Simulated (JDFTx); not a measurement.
An input for JDFTx (a modified build) (NbRu(100), linear PCM (GLSSA13), water, 1 M KF; bohr, hartree) and the course of its log:

```
lattice \
  5.7702220298 0.0000000000 0.0000000000 \
  0.0000000000 6.4723497714 0.0000000000 \
  0.0000000000 0.0000000000 41.7629473542
coords-type Lattice
ion Nb 0.0000000000 0.0000000000 -0.1318605213 0
ion Nb 0.0000000000 0.0000000000 0.0000000000 0
ion Nb 0.0000000000 0.0000000000 0.1318605213 0
ion Ru 0.5000000000 0.5000000000 -0.0690830320 0
ion Ru 0.5000000000 0.5000000000 0.0690830320 0
ion-species pseudo/nb_pbe_v1.upf
ion-species pseudo/ru_pbe_v1.2.upf
elec-cutoff 20 100
elec-ex-corr gga-PBE
coulomb-interaction Slab 001
coulomb-truncation-embed 0 0 0
kpoint-folding 8 6 1
elec-smearing Fermi 0.01
elec-n-bands 48
target-mu -0.133768
electronic-scf nIterations 100 energyDiffThreshold 1e-07
fluid LinearPCM
pcm-variant GLSSA13
fluid-solvent H2O
fluid-cation K+ 1
fluid-anion F- 1
fluid-minimize nIterations 400 knormThreshold 1e-12
wavefunction read f0.wfns
elec-initial-eigenvals f0.eigenvals
elec-initial-fillings read f0.fillings
fluid-initial-state f0.fluidState
dump-name f0_u2.$VAR
dump End State Ecomponents EigStats BandEigs Forces ElecDensity IonicPositions Fillings Kpoints Dtot FluidDebug BoundCharge FluidDensity
```

```
[one cycle in 5 is shown, and the last three; fluid-solver lines are left out]
	FillingsUpdate:  mu: -0.133768000  nElectrons: 69.879135
SCF: Cycle:  0   G: -351.820595597437716   dG: +4.016e-01   |Residual|: 6.111e-02   |deigs|: 2.411e-06
	FillingsUpdate:  mu: -0.133768000  nElectrons: 70.708128
SCF: Cycle:  5   G: -352.200878627691907   dG: -6.079e-03   |Residual|: 1.438e-02   |deigs|: 3.431e-04
	FillingsUpdate:  mu: -0.133768000  nElectrons: 70.726022
SCF: Cycle: 10   G: -352.201341299156809   dG: +1.413e-02   |Residual|: 1.328e-02   |deigs|: 6.443e-04
	FillingsUpdate:  mu: -0.133768000  nElectrons: 70.526163
SCF: Cycle: 15   G: -352.164898909308590   dG: -1.247e-02   |Residual|: 2.260e-02   |deigs|: 2.747e-04
	FillingsUpdate:  mu: -0.133768000  nElectrons: 70.152991
SCF: Cycle: 20   G: -352.086882428483420   dG: +2.842e-02   |Residual|: 3.775e-02   |deigs|: 4.618e-04
	FillingsUpdate:  mu: -0.133768000  nElectrons: 70.625334
SCF: Cycle: 25   G: -352.205346762920783   dG: -1.355e-01   |Residual|: 1.313e-02   |deigs|: 2.824e-03
	FillingsUpdate:  mu: -0.133768000  nElectrons: 70.009878
SCF: Cycle: 30   G: -352.022964604140782   dG: -1.775e+00   |Residual|: 4.631e-02   |deigs|: 1.180e-02
	FillingsUpdate:  mu: -0.133768000  nElectrons: 70.717840
SCF: Cycle: 35   G: -352.211574208994477   dG: -4.031e-03   |Residual|: 1.101e-02   |deigs|: 1.877e-04
	FillingsUpdate:  mu: -0.133768000  nElectrons: 70.388912
SCF: Cycle: 40   G: -352.156767541597560   dG: +4.510e-02   |Residual|: 2.598e-02   |deigs|: 1.386e-03
	FillingsUpdate:  mu: -0.133768000  nElectrons: 69.632659
SCF: Cycle: 45   G: -351.840100135275520   dG: +2.545e-01   |Residual|: 6.454e-02   |deigs|: 2.969e-03
	FillingsUpdate:  mu: -0.133768000  nElectrons: 65.199600
SCF: Cycle: 50   G: -344.126010984325376   dG: +7.696e+00   |Residual|: 2.994e-01   |deigs|: 3.352e-02
	FillingsUpdate:  mu: -0.133768000  nElectrons: 63.959246
SCF: Cycle: 55   G: -340.087220574697085   dG: +7.507e+00   |Residual|: 3.615e-01   |deigs|: 2.231e-02
	FillingsUpdate:  mu: -0.133768000  nElectrons: 73.212895
SCF: Cycle: 60   G: -350.230690645627817   dG: -3.439e-01   |Residual|: 1.416e-01   |deigs|: 2.292e-03
	FillingsUpdate:  mu: -0.133768000  nElectrons: 71.477227
SCF: Cycle: 65   G: -352.086502721952399   dG: +1.335e-02   |Residual|: 3.551e-02   |deigs|: 1.134e-03
	FillingsUpdate:  mu: -0.133768000  nElectrons: 70.307023
SCF: Cycle: 70   G: -352.101791223190503   dG: +1.073e-01   |Residual|: 3.477e-02   |deigs|: 2.315e-03
	FillingsUpdate:  mu: -0.133768000  nElectrons: 69.522204
SCF: Cycle: 75   G: -351.780929869746842   dG: +2.815e-01   |Residual|: 6.970e-02   |deigs|: 3.136e-03
	FillingsUpdate:  mu: -0.133768000  nElectrons: 69.893660
SCF: Cycle: 80   G: -351.871819486510162   dG: -2.342e-02   |Residual|: 5.856e-02   |deigs|: 3.211e-04
	FillingsUpdate:  mu: -0.133768000  nElectrons: 66.796621
SCF: Cycle: 85   G: -348.150373965091603   dG: +5.533e-02   |Residual|: 2.147e-01   |deigs|: 9.299e-04
	FillingsUpdate:  mu: -0.133768000  nElectrons: 67.930067
SCF: Cycle: 90   G: -350.084309367641083   dG: -1.405e-01   |Residual|: 1.552e-01   |deigs|: 7.050e-04
	FillingsUpdate:  mu: -0.133768000  nElectrons: 66.127227
SCF: Cycle: 95   G: -347.087984781490093   dG: -7.190e-01   |Residual|: 2.385e-01   |deigs|: 2.415e-03
	FillingsUpdate:  mu: -0.133768000  nElectrons: 66.326037
SCF: Cycle: 97   G: -347.593938171657499   dG: +3.707e-01   |Residual|: 2.273e-01   |deigs|: 1.400e-03
	FillingsUpdate:  mu: -0.133768000  nElectrons: 65.406399
SCF: Cycle: 98   G: -345.263031462011611   dG: +2.331e+00   |Residual|: 2.772e-01   |deigs|: 7.910e-03
	FillingsUpdate:  mu: -0.133768000  nElectrons: 70.106227
SCF: Cycle: 99   G: -352.220462951862487   dG: -6.957e+00   |Residual|: 1.830e-02   |deigs|: 3.499e-02
SCF: None of the convergence criteria satisfied after 100 iterations.
IonicMinimize: Iter:   0  G: -352.220462951862487  |grad|_K:  0.000e+00
IonicMinimize: Converged (|grad|_K<1.000000e-04).
```

This run gave no converged result. The electronic loop ended without meeting its threshold, so the last energy, electron count and forces aren't results.
